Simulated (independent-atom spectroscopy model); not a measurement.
**X-ray reflectivity of Co / AlN / MgF₂ / Nb / GaN**

Calculated: specular X-ray reflectivity by Parratt recursion with Névot-Croce roughness and Henke factors; no beam divergence or background; θ is the grazing angle of incidence, not 2θ. Photon energy 10000 eV; layers from the top.

| layer | density (g/cm³) | thickness (nm) | roughness of its top (nm) |
| --- | --- | --- | --- |
| Co | 8.07 | 2.85 | 0.6 |
| AlN | 2.78 | 38.9 | 0.7 |
| MgF₂ | 3.08 | 14.3 | 0.49 |
| Nb | 8.43 | 6.85 | 0.17 |
| GaN | 6.15 | substrate | 0.56 |

(θ (°), log₁₀ R): (0.060, -0.02), (0.070, -0.02), (0.080, -0.02), (0.090, -0.03), (0.100, -0.03), (0.110, -0.04), (0.120, -0.04), (0.130, -0.04), (0.140, -0.05), (0.150, -0.05), (0.160, -0.06), (0.170, -0.07), (0.180, -0.08), (0.190, -0.10), (0.200, -0.31), (0.210, -0.12), (0.220, -0.22), (0.230, -0.24), (0.240, -0.12), (0.250, -0.22), (0.260, -0.56), (0.270, -0.20), (0.280, -0.24), (0.290, -0.49), (0.300, -1.43), (0.310, -0.51), (0.320, -0.38), (0.330, -0.49), (0.340, -1.01), (0.350, -1.64), (0.360, -0.73), (0.370, -0.59), (0.380, -0.73), (0.390, -1.27), (0.400, -2.57), (0.410, -1.11), (0.420, -0.87), (0.430, -0.94), (0.440, -1.32), (0.450, -2.54)

The reflectivity stays below one half from 0.29° on. Away from its ends the grid shows 6 minima deeper than 0.02 in log₁₀ R, and log₁₀ R is -2.5 at 0.45°.
